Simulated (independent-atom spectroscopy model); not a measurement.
## Electron-excited X-ray lines of HoSb₂

Material: HoSb₂, density 8.939 g/cm³ (from a cell in the Crystallography Open Database). Simulated for a thin foil from relativistic binary-encounter-Bethe cross sections with tabulated yields, Coster-Kronig feeding and branching; no absorption or detector response. Only a fixed set of main lines is modelled (Kα, Kβ; from Sc Lℓ, Lη, Lα, Lβ1-4,6,15, Lγ1-3; from Gd Mα and Mβ, which are rough), and Siegbahn partners within 80 eV are merged at their weighted mean. Lines under 0.5 % are left out.

Conditions: 80 keV beam, spectrum up to 20 keV.

Peaks as energy (keV) (assignment, relative intensity): 1.348 (Ho Mα1,2, 55.6), 1.388 (Ho Mβ, 19.7), 3.188 (Sb Lℓ, 3.8), 3.437 (Sb Lη, 1.2), 3.604 (Sb Lα1,2, 100.0), 3.844 (Sb Lβ1, 43.5), 3.915 (Sb Lβ3,4, 16.6), 3.980 (Sb Lβ6, 0.78), 4.101 (Sb Lβ2,15, 12.6), 4.349 (Sb Lγ1, 5.6), 4.600 (Sb Lγ2,3, 3.4), 5.943 (Ho Lℓ, 1.8), 6.716 (Ho Lα1,2, 41.1), 7.471 (Ho Lβ4, 3.4), 7.526 (Ho Lβ1, 17.9), 7.653 (Ho Lβ3, 4.7), 7.910 (Ho Lβ2,15, 7.0), 8.757 (Ho Lγ1, 3.1), 9.072 (Ho Lγ2,3, 2.0).
